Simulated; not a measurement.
Total density of states per atom from PBEsol (plane waves, PAW), in 0.25 eV bins, energy from the valence-band maximum:

(E (eV), states/eV/atom): (-7.89, 0.30); (-7.64, 0.13); (-7.39, 0.06); (-7.14, 0.01); (-6.89, 0.00); (-6.64, 0.00); (-6.39, 0.00); (-6.14, 0.00); (-5.89, 0.00); (-5.64, 0.00); (-5.39, 0.00); (-5.14, 0.00); (-4.89, 0.16); (-4.64, 0.73); (-4.39, 0.66); (-4.14, 0.39); (-3.89, 0.37); (-3.64, 0.57); (-3.39, 1.13); (-3.14, 0.74); (-2.89, 0.69); (-2.64, 1.03); (-2.39, 1.41); (-2.14, 1.37); (-1.89, 1.91); (-1.64, 1.45); (-1.39, 1.22); (-1.14, 0.34); (-0.89, 0.20); (-0.64, 0.03); (-0.39, 0.00); (-0.14, 0.00); (0.11, 0.00); (0.36, 0.00); (0.61, 0.00); (0.86, 0.13); (1.11, 0.46); (1.36, 0.44); (1.61, 0.22); (1.86, 0.22); (2.11, 0.22); (2.36, 0.26); (2.61, 0.35); (2.86, 0.27); (3.11, 0.28); (3.36, 0.25); (3.61, 0.53); (3.86, 0.96); (4.11, 1.18); (4.36, 1.44); (4.61, 1.80); (4.86, 1.39); (5.11, 1.28)

Task: Pick the material that matches.
A) CsBr, CsCl type
B) NaI, rock salt
C) CaF2, fluorite
D) CsGeI3, R3m (Cs on 3a, Ge on 3a, I on 9b)

Result: D, CsGeI3, R3m (Cs on 3a, Ge on 3a, I on 9b). Top 1 eV of the valence band: I 5p 58 %, Ge 4s 22 %, Ge 4p 16 %. Bottom 1 eV of the conduction band: Ge 4p 69 %, I 5p 17 %, I 5s 6 %, outside the projected shells 6 %. Projections are on Löwdin-orthogonalised atomic valence shells; empty p or d shells of many metals are not among them.

The first step of the workflow began from a Materials Project structure, measured or hypothetical; the Crystallography Open Database files this formula in space group No. 160, but the cells were not matched. Whether it is the stable phase at ambient conditions was not checked. The PBEsol relaxation kept the symmetry of its start; its stability against distortions is not shown here. Spin–orbit coupling is left out wherever it is not named.

Potentials: the later of the program's two PAW sets.
